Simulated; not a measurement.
HfSiO4:
Space group I4₁/amd, origin choice 1 (No. 141); a = 6.645 Å, b = 6.645 Å, c = 6.014 Å, α = 90.00°, β = 90.00°, γ = 90.00°

```csv
atom,site,symmetry,x,y,z
Hf,4a,-4m2,0.0000,0.0000,0.0000
Si,4b,-4m2,0.0000,0.0000,0.5000
O,16h,.m.,0.3158,0.0000,0.0689
```
(The calculation used a cell of 12 atoms; values per cell refer to that cell.)

Relaxed at zero pressure with PBE (plane waves, PAW).

### Question
The volume is lowered by 6 % and shape and atoms relax at that volume. What pressure results, and how do the axes share the change?

### Answer
15.2 GPa; a -2.3 %, b -2.3 %, c -1.5 %; the energy rises by 30 meV/atom.

### Question
The gap sampled on the k-mesh is 5.33 eV before. And after?

### Answer
5.65 eV.

### Question
Give the new structure.

### Answer

Space group I4₁/amd, origin choice 1 (No. 141); a = 6.492 Å, b = 6.492 Å, c = 5.924 Å, α = 90.00°, β = 90.00°, γ = 90.00°

```tsv
atom	site	symmetry	x	y	z
Hf	4a	-4m2	0.0000	0.0000	0.0000
Si	4b	-4m2	0.0000	0.0000	0.5000
O	16h	.m.	0.3138	0.0000	0.0696
```

The phase is kept; no other phase was compared at this pressure.

Space group I4_1/amd. The PBE relaxation kept the symmetry of its start. No spin polarisation was allowed. Scalar-relativistic: spin–orbit coupling is off unless named, which matters more the heavier the elements.

Potentials: the later of the program's two PAW sets.
